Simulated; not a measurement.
## Two inputs for Y

Cell: a structure deposited in the COD, whose atoms a relaxation with PBE at fixed cell left in place.

```xyz
2
Lattice="3.6515 0.0000 0.0000 -1.8257 3.1623 0.0000 0.0000 0.0000 5.7474" Properties=species:S:1:pos:R:3 pbc="T T T"
Y     0.0000    2.1082    1.4369
Y     1.8257    1.0541    4.3106
```

Atom numbers follow the list; atoms alike are taken as one site, whose name carries the number of the first.

Reference run. The numbers come from a DFT calculation (PBE, plane waves and PAW, scalar-relativistic, 420 eV cutoff, Γ-centred 9×9×5 k-points, Fermi–Dirac smearing 0.05 eV).

Q: The input is changed as follows: `basis.ecutrho_ratio`: not typed → 8; `kpoints.mp_grid.shift`: not typed → [0.5, 0.5, 0.5]. What happens to V_zz (10²¹ V/m²) and η?

A: 

| site | atom | V_zz reference | η reference | V_zz changed | η changed |
| --- | --- | --- | --- | --- | --- |
| Y | 1 | 2.91 | 0.00 | 2.75 | 0.03 |

The largest change of V_zz is on Y, from 2.91 to 2.75. Symmetry makes η zero on Y; the changed mesh lacks the crystal's symmetry, and the η that it gives there is an artefact. New warnings: symmetry narrowed by mesh.

On the reference run: With no gap above 0.1 eV, as in a metal, the gradients can converge slowly in k. Without spin–orbit coupling (the program notes it for Y) the gradients can shift by some per cent, and by up to a factor of two, as the program warns.

Timing: of two timed runs behind this (inputs of 2 atoms), the shorter needed 3.8 s of wall time and the longer 6 s, on one thread of Arm Neoverse V1. Launch command: `dft run input.yaml --threads 1 --pin off --max-ram 2560MiB --backend cpu --events-out ev --progress --plain --runs-dir out`. The hosts were shared, and the program was a development build.
